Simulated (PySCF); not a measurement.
**Data sheet of phosphine–borane, H3B–PH3 (SMILES B.P; one adduct, bound by a dative P→B bond)**

```csv
quantity,value,level,conditions
dipole moment,4.09 D,"CAM-B3LYP/def2-TZVPD, PySCF",[1]
dipole moment,3.82 D,"PBE/def2-TZVPD, PySCF",[1]
highest occupied level,-10.04 eV,"CAM-B3LYP/def2-TZVPD, PySCF",[1]
highest occupied level,-7.30 eV,"PBE/def2-TZVPD, PySCF",[1]
mean static polarisability,47.3 bohr³,"CAM-B3LYP/def2-TZVPD, PySCF",[1]
mean static polarisability,49.6 bohr³,"PBE/def2-TZVPD, PySCF",[1]
orbital gap,10.42 eV,"CAM-B3LYP/def2-TZVPD, PySCF",[1]
orbital gap,6.45 eV,"PBE/def2-TZVPD, PySCF",[1]
```

[1] gas phase, geometry B3LYP-D3(BJ)/def2-TZVP.

Each value carries the errors of the level beside it; levels differ from row to row.
